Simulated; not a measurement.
How much do the gradients of Na4YNbSi3O12 depend on the method?

Cell: a Materials Project structure (computed, not necessarily an observed phase), atoms as given.

```yaml
crystal:
  lattice:
    - [4.69275, 2.70936, 7.60557]
    - [-4.69275, 2.70936, 7.60557]
    - [0.00000, -5.41872, 7.60557]
  atoms:
    - { symbol: Na, position: [0.88720, 0.62222, 0.23507] }
    - { symbol: Na, position: [0.62222, 0.23507, 0.88720] }
    - { symbol: Na, position: [0.23507, 0.88720, 0.62222] }
    - { symbol: Na, position: [0.38720, 0.73507, 0.12222] }
    - { symbol: Na, position: [0.73507, 0.12222, 0.38720] }
    - { symbol: Na, position: [0.12222, 0.38720, 0.73507] }
    - { symbol: Na, position: [0.49600, 0.49600, 0.49600] }
    - { symbol: Na, position: [0.99600, 0.99600, 0.99600] }
    - { symbol: Y, position: [0.34864, 0.34864, 0.34864] }
    - { symbol: Y, position: [0.84864, 0.84864, 0.84864] }
    - { symbol: Nb, position: [0.64826, 0.64826, 0.64826] }
    - { symbol: Nb, position: [0.14826, 0.14826, 0.14826] }
    - { symbol: Si, position: [0.54539, 0.94918, 0.25831] }
    - { symbol: Si, position: [0.94918, 0.25831, 0.54539] }
    - { symbol: Si, position: [0.25831, 0.54539, 0.94918] }
    - { symbol: Si, position: [0.04539, 0.75831, 0.44918] }
    - { symbol: Si, position: [0.75831, 0.44918, 0.04539] }
    - { symbol: Si, position: [0.44918, 0.04539, 0.75831] }
    - { symbol: O, position: [0.52830, 0.11500, 0.28342] }
    - { symbol: O, position: [0.11500, 0.28342, 0.52830] }
    - { symbol: O, position: [0.28342, 0.52830, 0.11500] }
    - { symbol: O, position: [0.02830, 0.78342, 0.61500] }
    - { symbol: O, position: [0.78342, 0.61500, 0.02830] }
    - { symbol: O, position: [0.61500, 0.02830, 0.78342] }
    - { symbol: O, position: [0.50067, 0.85815, 0.72413] }
    - { symbol: O, position: [0.85815, 0.72413, 0.50067] }
    - { symbol: O, position: [0.72413, 0.50067, 0.85815] }
    - { symbol: O, position: [0.00067, 0.22413, 0.35815] }
    - { symbol: O, position: [0.22413, 0.35815, 0.00067] }
    - { symbol: O, position: [0.35815, 0.00067, 0.22413] }
    - { symbol: O, position: [0.41267, 0.22494, 0.59829] }
    - { symbol: O, position: [0.22494, 0.59829, 0.41267] }
    - { symbol: O, position: [0.59829, 0.41267, 0.22494] }
    - { symbol: O, position: [0.91267, 0.09829, 0.72494] }
    - { symbol: O, position: [0.09829, 0.72494, 0.91267] }
    - { symbol: O, position: [0.72494, 0.91267, 0.09829] }
    - { symbol: O, position: [0.55015, 0.77419, 0.43982] }
    - { symbol: O, position: [0.77419, 0.43982, 0.55015] }
    - { symbol: O, position: [0.43982, 0.55015, 0.77419] }
    - { symbol: O, position: [0.05015, 0.93982, 0.27419] }
    - { symbol: O, position: [0.93982, 0.27419, 0.05015] }
    - { symbol: O, position: [0.27419, 0.05015, 0.93982] }
```

Sites (sets of like atoms) are named by element and the number of their first atom in this list.

First run. The numbers come from a DFT calculation (PBE, plane waves and PAW, scalar-relativistic, 420 eV cutoff, Γ-centred 3×3×3 k-points, Fermi–Dirac smearing 0.02 eV).

| site | atom | V_zz (10²¹ V/m²) | η |
| --- | --- | --- | --- |
| Na1 | 1 | -0.89 | 0.49 |
| Na7 | 7 | -1.00 | 0.00 |
| Y | 9 | 8.46 | 0.00 |
| Nb | 11 | -0.23 | 0.00 |
| Si | 13 | 3.21 | 0.68 |
| O19 | 19 | 4.00 | 0.47 |
| O25 | 25 | 6.20 | 0.03 |
| O31 | 31 | 5.37 | 0.47 |
| O37 | 37 | 6.28 | 0.09 |

Second run. The same atoms and settings, except that the functional is r2SCAN and the cutoff is 500 eV.

Question: Given the first result, estimate the second.

Answer: 

| site | atom | V_zz | η | change of V_zz |
| --- | --- | --- | --- | --- |
| Na1 | 1 | -0.93 | 0.41 | -0.04 |
| Na7 | 7 | -1.01 | 0.00 | -0.01 |
| Y | 9 | 8.59 | 0.00 | +0.13 |
| Nb | 11 | -0.29 | 0.00 | -0.06 |
| Si | 13 | 3.25 | 0.67 | +0.04 |
| O19 | 19 | 3.80 | 0.55 | -0.20 |
| O25 | 25 | 6.25 | 0.04 | +0.05 |
| O31 | 31 | 5.36 | 0.49 | -0.01 |
| O37 | 37 | 6.31 | 0.09 | +0.03 |

The largest change of V_zz is on O19, from 4.00 to 3.80. In per cent, |V_zz| changes by +1 to +5 on Na, +1 on Y, +2 on Si, -5 to +1 on O (all sites that start above 0.5).

Without spin–orbit coupling (the program notes it for Nb and Y) the gradients can shift by some per cent, and by up to a factor of two, as the program warns.
For the first run: The largest force is 0.4 eV/Å, so the atoms aren't at the calculated equilibrium and relaxing them would move these values.
For the second run: At this cell the r2SCAN pressure is -6 GPa, so with r2SCAN the cell would shrink if it were relaxed. The entry's cell may itself be off. The largest force is 0.5 eV/Å, so the atoms aren't at the calculated equilibrium and relaxing them would move these values.

Cost: of two timed runs behind this (inputs of 42 atoms), the shorter took 64 s of wall time and the longer 1.9 min, on one thread of Intel Xeon 6975P-C (Granite Rapids). Launch command: `dft run input.yaml --threads 1 --pin off --max-ram 2560MiB --backend cpu --events-out ev --progress --plain --runs-dir out`. The hosts were shared, so the times are rough. The program was a development build.
